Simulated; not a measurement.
Input file for the program:

Input:
```yaml
crystal:
  lattice:
    - [-5.0958947119, 5.0958947119, 1.8796496441]
    - [5.0958947119, -5.0958947119, 1.8796496441]
    - [5.0958947119, 5.0958947119, -1.8796496441]
  atoms:
    - { symbol: Ti, position: [0.0, 0.0, 0.0] }
    - { symbol: Ti, position: [0.3139905435, 0.6207919558, 0.9347824993] }
    - { symbol: Ti, position: [0.6860094565, 0.3792080442, 0.0652175007] }
    - { symbol: Ti, position: [0.6207919558, 0.6860094565, 0.3068014123] }
    - { symbol: Ti, position: [0.3792080442, 0.3139905435, 0.6931985877] }
    - { symbol: Te, position: [0.0601391655, 0.7222483712, 0.7823875367] }
    - { symbol: Te, position: [0.9398608345, 0.2777516288, 0.2176124633] }
    - { symbol: Te, position: [0.7222483712, 0.9398608345, 0.6621092057] }
    - { symbol: Te, position: [0.2777516288, 0.0601391655, 0.3378907943] }
kpoints:
  mp_grid: { grid: [12, 12, 12] }
hamiltonian:
  xc: r2scan
  pseudopotentials: { paw: { folder: ./paw }, kind: paw }
scf:
  occupations: { method: gaussian, width: 0.05 }
relax:
  f_tol: 0.01
  max_steps: 60
  cell: { stress_tol: 0.008 }
output: { eigenvalues: true }
```

Output (shortened):

```
Pseudopotential: Ti, paw, valence charge 12
Pseudopotential: Te, paw, valence charge 16
Functional definition: r2SCAN
Crystal: 9 atoms, lattice volume = 195.244 Å³
Basis set: ecut = 500 eV, 4983 PW (Γ), exchange–correlation on 240×240×240 points (64 copies of the dense FFT grid, shifted against one another)
Bands: 75, of which v1, the nominal top of the filled ones, is band 62 counted from 1 (61 counted from 0)
Symmetry: 8 space group operations
Space group: I4/m (ITA 87), of the structure as read, at distance tolerance 5.8e-5 Å
k-points: 242 of 1728
SCF iter   1: F=—  HF=-40520.165159 eV  |F-HF|=—  |Δ(HF+E_count)|=         —  Δρ=1.12e-1  dr2=1.19e2  dr2_τ=1.07e0  ethr=3.10e-3  ⟨swp⟩=6.8  Hψ=63733  notcnv=0
preconditioner: auto → Kerker (q_TF=auto, 2.529 Å⁻¹)
SCF iter   2: F=—  HF=-40512.858061 eV  |F-HF|=—  |Δ(HF+E_count)|=    7.31e0  Δρ=8.99e-2  dr2=3.05e1  dr2_τ=1.92e0  ethr=3.10e-3  ⟨swp⟩=3.2  Hψ=39266  notcnv=0  defer=1253
SCF iter   3: F=—  HF=-40510.041268 eV  |F-HF|=—  |Δ(HF+E_count)|=    2.82e0  Δρ=3.35e-2  dr2=1.25e1  dr2_τ=1.68e-1  ethr=3.10e-3  ⟨swp⟩=3.3  Hψ=38424  notcnv=0  defer=1435
SCF iter   4: F=—  HF=-40509.242525 eV  |F-HF|=—  |Δ(HF+E_count)|=   7.99e-1  Δρ=2.03e-2  dr2=7.15e0  dr2_τ=3.44e-2  ethr=3.10e-3  ⟨swp⟩=2.3  Hψ=24946  notcnv=0  defer=1437
SCF iter   5: F=—  HF=-40508.575853 eV  |F-HF|=—  |Δ(HF+E_count)|=   6.67e-1  Δρ=1.43e-2  dr2=1.81e0  dr2_τ=1.85e-2  ethr=3.10e-3  ⟨swp⟩=2.5  Hψ=25243  notcnv=0  defer=1471
SCF iter   6: F=—  HF=-40508.505279 eV  |F-HF|=—  |Δ(HF+E_count)|=   7.06e-2  Δρ=1.33e-2  dr2=7.18e-1  dr2_τ=1.96e-2  ethr=1.46e-3  ⟨swp⟩=3.4  Hψ=24445  notcnv=0  defer=1448
SCF iter   7: F=—  HF=-40508.454278 eV  |F-HF|=—  |Δ(HF+E_count)|=   5.10e-2  Δρ=4.34e-3  dr2=8.17e-2  dr2_τ=4.51e-3  ethr=5.79e-4  ⟨swp⟩=2.7  Hψ=22783  notcnv=0  defer=1439
SCF iter   8: F=—  HF=-40508.450506 eV  |F-HF|=—  |Δ(HF+E_count)|=   3.77e-3  Δρ=2.54e-3  dr2=2.73e-2  dr2_τ=1.89e-4  ethr=6.59e-5  ⟨swp⟩=1.9  Hψ=17649  notcnv=0  defer=1439
SCF iter  14: F=-40508.448911 eV  HF=-40508.448911 eV  |F-HF|=4.10e-9  |Δ(HF+E_count)|=   1.94e-8  Δρ=2.35e-6  dr2=9.80e-9  dr2_τ=7.72e-10  ethr=8.06e-11  ⟨swp⟩=13.6  Hψ=88198  notcnv=0
SCF 1 converged in 14 iterations: F = -40508.448911 eV  dr2 = 9.80e-9
relax step   1: F+E_penalty+E_count = -40508.44891077 eV  Δ(F+E_penalty+E_count) = +0.000e0 eV  max|allowed force component| = 5.131e-3 eV/Å  Δτ_max = 0.0000 Å  P = +0.012 GPa  Ω = 195.244 Å³  (14 SCF iters, dr2 threshold 1.00e-7 eV, accepted)
Crystal: 9 atoms, lattice volume = 195.372 Å³
iter 1 solved again at ethr=2.51e-6 eV; its pass at ethr=3.10e-3 eV (dr2=3.12e-3 eV) is discarded
SCF iter   1: F=—  HF=-40508.446783 eV  |F-HF|=—  |Δ(HF+E_count)|=         —  Δρ=7.46e-4  dr2=3.09e-3  dr2_τ=2.64e-3  ethr=2.51e-6  ⟨swp⟩=2.0  Hψ=71440  notcnv=0
preconditioner: auto → LDOS
SCF iter   2: F=—  HF=-40508.448727 eV  |F-HF|=—  |Δ(HF+E_count)|=   1.94e-3  Δρ=3.89e-4  dr2=6.64e-4  dr2_τ=5.70e-5  ethr=2.50e-6  ⟨swp⟩=2.0  Hψ=24702  notcnv=0
SCF iter   3: F=—  HF=-40508.448702 eV  |F-HF|=—  |Δ(HF+E_count)|=   2.51e-5  Δρ=9.95e-5  dr2=3.11e-5  dr2_τ=9.45e-7  ethr=5.35e-7  ⟨swp⟩=2.0  Hψ=22538  notcnv=0
SCF iter   4: F=—  HF=-40508.448689 eV  |F-HF|=—  |Δ(HF+E_count)|=   1.25e-5  Δρ=1.98e-5  dr2=1.01e-6  dr2_τ=3.77e-8  ethr=2.51e-8  ⟨swp⟩=2.7  Hψ=26970  notcnv=0
SCF iter   5: F=—  HF=-40508.448897 eV  |F-HF|=—  |Δ(HF+E_count)|=   2.08e-4  Δρ=4.82e-6  dr2=6.41e-8  dr2_τ=2.08e-9  ethr=8.15e-10  ⟨swp⟩=2.0  Hψ=25911  notcnv=0
SCF iter   6: F=—  HF=-40508.448897 eV  |F-HF|=—  |Δ(HF+E_count)|=   1.90e-8  Δρ=2.36e-6  dr2=8.50e-9  dr2_τ=7.07e-10  ethr=5.26e-12  ⟨swp⟩=6.8  Hψ=70760  notcnv=0
SCF iter   7: F=-40508.448897 eV  HF=-40508.448897 eV  |F-HF|=9.46e-11  |Δ(HF+E_count)|=   1.33e-8  Δρ=8.74e-7  dr2=1.38e-9  dr2_τ=7.19e-11  ethr=5.26e-12  ⟨swp⟩=5.0  Hψ=56355  notcnv=0
SCF 2 converged in 7 iterations: F = -40508.448897 eV  dr2 = 1.38e-9
relax step   2: F+E_penalty+E_count = -40508.44889725 eV  Δ(F+E_penalty+E_count) = +1.351e-5 eV  max|allowed force component| = 3.474e-3 eV/Å  Δτ_max = 0.0039 Å  P = +0.004 GPa  Ω = 195.372 Å³  energy of the carried Pulay correction = -4.317e-5 eV  (7 SCF …
Crystal: 9 atoms, lattice volume = 195.322 Å³
iter 1 solved again at ethr=3.03e-7 eV; its pass at ethr=3.10e-3 eV (dr2=3.76e-4 eV) is discarded
SCF iter   1: F=—  HF=-40508.448420 eV  |F-HF|=—  |Δ(HF+E_count)|=         —  Δρ=2.66e-4  dr2=3.73e-4  dr2_τ=4.16e-4  ethr=3.03e-7  ⟨swp⟩=2.0  Hψ=71099  notcnv=0
preconditioner: auto → LDOS
SCF iter   2: F=—  HF=-40508.448740 eV  |F-HF|=—  |Δ(HF+E_count)|=   3.20e-4  Δρ=1.39e-4  dr2=8.07e-5  dr2_τ=6.78e-6  ethr=3.01e-7  ⟨swp⟩=2.1  Hψ=32017  notcnv=0
SCF iter   3: F=—  HF=-40508.448737 eV  |F-HF|=—  |Δ(HF+E_count)|=   3.49e-6  Δρ=3.68e-5  dr2=3.88e-6  dr2_τ=1.22e-7  ethr=6.51e-8  ⟨swp⟩=2.0  Hψ=22541  notcnv=0
SCF iter   4: F=—  HF=-40508.448933 eV  |F-HF|=—  |Δ(HF+E_count)|=   1.96e-4  Δρ=7.68e-6  dr2=1.66e-7  dr2_τ=5.33e-9  ethr=3.13e-9  ⟨swp⟩=2.0  Hψ=23487  notcnv=0
SCF iter   5: F=—  HF=-40508.448933 eV  |F-HF|=—  |Δ(HF+E_count)|=   6.47e-8  Δρ=1.94e-6  dr2=9.68e-9  dr2_τ=3.36e-10  ethr=1.34e-10  ⟨swp⟩=2.0  Hψ=25399  notcnv=0
SCF iter   6: F=—  HF=-40508.448933 eV  |F-HF|=—  |Δ(HF+E_count)|=   2.32e-9  Δρ=9.14e-7  dr2=1.53e-9  dr2_τ=9.18e-11  ethr=1.03e-12  ⟨swp⟩=5.4  Hψ=64320  notcnv=0
SCF iter   7: F=-40508.448933 eV  HF=-40508.448933 eV  |F-HF|=0.00e0  |Δ(HF+E_count)|=   2.16e-9  Δρ=3.23e-7  dr2=2.14e-10  dr2_τ=8.19e-12  ethr=1.03e-12  ⟨swp⟩=5.0  Hψ=55309  notcnv=0
SCF 3 converged in 7 iterations: F = -40508.448933 eV  dr2 = 2.14e-10
relax step   3: F+E_penalty+E_count = -40508.44893349 eV  Δ(F+E_penalty+E_count) = -3.624e-5 eV  max|allowed force component| = 2.480e-3 eV/Å  Δτ_max = 0.0015 Å  P = -0.005 GPa  Ω = 195.322 Å³  energy of the carried Pulay correction = -2.623e-5 eV  (7 SCF …
Crystal: 9 atoms, lattice volume = 195.322 Å³
iter 1 solved again at ethr=1.34e-7 eV; its pass at ethr=3.10e-3 eV (dr2=1.66e-4 eV) is discarded
SCF iter   1: F=—  HF=-40508.448756 eV  |F-HF|=—  |Δ(HF+E_count)|=         —  Δρ=9.69e-6  dr2=4.75e-9  dr2_τ=3.31e-9  ethr=1.34e-7  ⟨swp⟩=3.9  Hψ=116957  notcnv=0
preconditioner: auto → LDOS
SCF iter   2: F=—  HF=-40508.448962 eV  |F-HF|=—  |Δ(HF+E_count)|=   2.06e-4  Δρ=8.42e-7  dr2=3.00e-9  dr2_τ=1.38e-10  ethr=3.83e-12  ⟨swp⟩=4.0  Hψ=52323  notcnv=0
SCF iter   3: F=—  HF=-40508.448962 eV  |F-HF|=—  |Δ(HF+E_count)|=   2.42e-9  Δρ=4.71e-7  dr2=2.42e-10  dr2_τ=6.05e-11  ethr=2.42e-12  ⟨swp⟩=2.0  Hψ=31979  notcnv=0
SCF iter   4: F=—  HF=-40508.448962 eV  |F-HF|=—  |Δ(HF+E_count)|=   1.74e-9  Δρ=1.04e-7  dr2=9.80e-12  dr2_τ=3.31e-12  ethr=1.00e-12  ⟨swp⟩=2.6  Hψ=32081  notcnv=0
SCF iter   5: F=-40508.448962 eV  HF=-40508.448962 eV  |F-HF|=2.91e-11  |Δ(HF+E_count)|=  1.24e-10  Δρ=2.74e-8  dr2=1.50e-12  dr2_τ=1.43e-13  ethr=1.00e-12  ⟨swp⟩=7.7  Hψ=76225  notcnv=0
SCF 4 converged in 5 iterations: F = -40508.448962 eV  dr2 = 1.50e-12
relax step   4: F+E_penalty+E_count = -40508.44896187 eV  Δ(F+E_penalty+E_count) = -2.838e-5 eV  max|allowed force component| = 2.482e-3 eV/Å  Δτ_max = 0.0000 Å  P = -0.005 GPa  Ω = 195.322 Å³  stress off target by 5.48e-3 GPa  SCF on the basis re-selected at …
basis re-selected at this cell: Δ(F+E_penalty+E_count) = -2.838e-5 eV, ΔP = +0.000 GPa vs the last step
the relaxation is at rest under the 8 symmetry operations that the run kept from its start: a minimum is not shown …
SCF converged after 5 iterations
Stability not checked: this state was not tested for a lower state beside it, because too few of the mixer's solves of this state at the end of the SCF gave a …
Free energy (F): -40508.448962 eV
Harris-Foulkes:  -40508.448962 eV  (|F-HF|=2.91e-11)
Internal energy: -40508.440240 eV  (E = F + TS)
E sigma→0 (E₀):  -40508.444601 eV
Entropy (-TS):   -0.008722 eV (-0.969 meV/atom)
Fermi energy:    12.817764 eV
--- Per-component energies (eV) ---
  E_band       = -1778.507633
  E_kinetic    = 2100.233906
  E_local      = -10975.854768  (includes V_loc(G=0)·N_el)
  E_nonlocal   = 573.691952
  E_hartree    = 5117.690349
  E_xc         = -1014.766985
  E_vxc        = -1239.983811  (∫ρ·V_xc dr)
  E_paw        = -24047.851473  (= ΣΔE_a)
  E_vpaw       = -2549.566839  (= ΣTr[D̂ρ^β])
  E_aug_tail   = -0.000025  (compensation charges beyond the density's cutoff)
  E_vtau       = 77.591248  (kinetic-family band-sum trace: ∫τ·v_τ [+ j·A + Jᵃ·Aᵃ] dr)
  E_ewald      = -12261.455408
  E_core_change = -0.127787  (= ΣΔE_core)
  E_smearing   = -0.008722  (= −TS)
  E_closure    =  0.000000  (closes the sum)
  Σ components = -40508.448962   (vs F -40508.448962, Δ=0.00e0)
  [band-id]    e_kinetic+e_local+e_nonlocal+2·e_hartree+e_vxc+e_vpaw+e_augmentation_tail+e_vtau = -1778.507639   (vs E_band -1778.507633, Δ=-6.14e-6)
--- Forces (eV/Å), atoms counted from 1 ---
  atom   1  Ti     0.00000000     0.00000000     0.00000000
  atom   2  Ti     0.00005938    -0.00012293     0.00000000
  atom   3  Ti    -0.00005938     0.00012293     0.00000000
  atom   4  Ti     0.00012293     0.00005938     0.00000000
  atom   5  Ti    -0.00012293    -0.00005938     0.00000000
  atom   6  Te     0.00248151     0.00018913     0.00000000
  atom   7  Te    -0.00248151    -0.00018913     0.00000000
  atom   8  Te    -0.00018913     0.00248151     0.00000000
  atom   9  Te     0.00018913    -0.00248151     0.00000000
  max |Σ_I F_I| component: 5.20e-18 eV/Å
--- Stress (GPa, compression-positive) ---
       -0.004700       0.000000       0.000000
        0.000000      -0.004700       0.000000
        0.000000       0.000000      -0.005480
  P = ⅓ Tr σ = -0.0050 GPa (-0.050 kbar)
--- Band table (eV; the first three rows and the last of 242) ---
  k-point 0: bands = ["-46.6534", "-46.6396", "-46.6396", "-46.6370", "-46.0513", "-25.4243", "-25.4215", "-25.4215", "-25.4191", "-25.4176", "-25.4169", "-25.4157", "-25.4157", "-25.4143", "-25.4139", "-25.4139", "-25.4122", "-25.4114", "-25.4114", …
  k-point 1: bands = ["-46.6533", "-46.6401", "-46.6396", "-46.6366", "-46.0513", "-25.4243", "-25.4216", "-25.4215", "-25.4191", "-25.4178", "-25.4172", "-25.4157", "-25.4154", "-25.4142", "-25.4139", "-25.4139", "-25.4122", "-25.4113", "-25.4113", …
  k-point 2: bands = ["-46.6530", "-46.6410", "-46.6396", "-46.6360", "-46.0513", "-25.4244", "-25.4217", "-25.4213", "-25.4191", "-25.4185", "-25.4177", "-25.4157", "-25.4150", "-25.4142", "-25.4139", "-25.4138", "-25.4124", "-25.4113", "-25.4112", …
  k-point 241: bands = ["-46.6489", "-46.6440", "-46.6440", "-46.6327", "-46.0513", "-25.4232", "-25.4232", "-25.4219", "-25.4201", "-25.4191", "-25.4189", "-25.4189", "-25.4185", "-25.4129", "-25.4129", "-25.4129", "-25.4114", "-25.4100", "-25.4095", …
--- Relaxed structure (3 steps of the walk, 3 accepted, 1 SCFs on fresh bases) ---
  F+E_penalty+E_count = -40508.44896187 eV   max|allowed force component| = 2.482e-3 eV/Å   (the final SCF, on the basis selected at the relaxed cell)
  cell:  # Å, volume = 195.3219 Å³
    - [-5.095012504292541, 5.095012504292541, 1.8810499758373778]
    - [5.095012504292541, -5.095012504292541, 1.8810499758373778]
    - [5.095012504292541, 5.095012504292541, -1.8810499758373778]
  atoms:
    - { symbol: Ti, position: [0.0, 0.0, 0.0] }
    - { symbol: Ti, position: [0.3141045956622656, 0.6205854487899025, 0.9346900444521682] }
    - { symbol: Ti, position: [0.6858954043377343, 0.3794145512100975, 0.06530995554783184] }
    - { symbol: Ti, position: [0.6205854487899025, 0.6858954043377343, 0.30648085312763695] }
    - { symbol: Ti, position: [0.3794145512100974, 0.31410459566226556, 0.6935191468723629] }
    - { symbol: Te, position: [0.06024400162450119, 0.7222260270163036, 0.7824700286408047] }
    - { symbol: Te, position: [0.9397559983754988, 0.27777397298369644, 0.21752997135919527] }
    - { symbol: Te, position: [0.7222260270163035, 0.9397559983754988, 0.6619820253918023] }
    - { symbol: Te, position: [0.2777739729836965, 0.06024400162450115, 0.33801797460819766] }
```

Cost: around 28 core-minutes (rough) on shared cores.

The workflow started from a Materials Project entry (that database holds measured and hypothetical structures alike); the Crystallography Open Database files this formula in space group No. 87, but the cells were not matched. Whether it is the stable phase at ambient conditions was not checked. The cell was relaxed with r²SCAN under the symmetry of its start; its stability against distortions is not shown here. No spin polarisation was allowed. Spin–orbit coupling is left out wherever it is not named.

Potentials: the earlier of the program's two PAW sets. The files were generated under PBE; for other functionals the program regenerates the frozen cores, and for LDA and PBEsol the local potential too.

The program is a plane-wave DFT code.
